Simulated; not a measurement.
Mg₂Ge (anti-fluorite), conventional cell a = 6.367 Å, b = 6.367 Å, c = 6.367 Å, α = 90.00°, β = 90.00°, γ = 90.00°. The calculation uses the primitive cell of 3 atoms, to which meshes and values per cell refer.

Equation-of-state scan: isotropic scaling of the cell above, V₀ being its volume. Symmetry pins the atoms to their sites.

Level of theory: r2SCAN (plane waves to 500 eV, PAW, scalar-relativistic). k mesh 9×9×9 (Γ-centred), Fermi-Dirac smearing 0.05 eV. The energy includes the smearing's −TS. Compression counts positive. Mg2Ge was relaxed with its symmetry unable to fall. ΔE is measured from the relaxed starting cell.

The scan covers V/V₀ from 0.940 to 1.060 in 13 points.

Q: What bulk modulus B₀ follows from a third-order Birch-Murnaghan fit?

A: 55.7 GPa.

Q: What is the fitted pressure derivative B₀′?

A: 4.1.

(A scan under strain: stresses follow from slopes of the energy per volume, elastic moduli from its curvatures.)
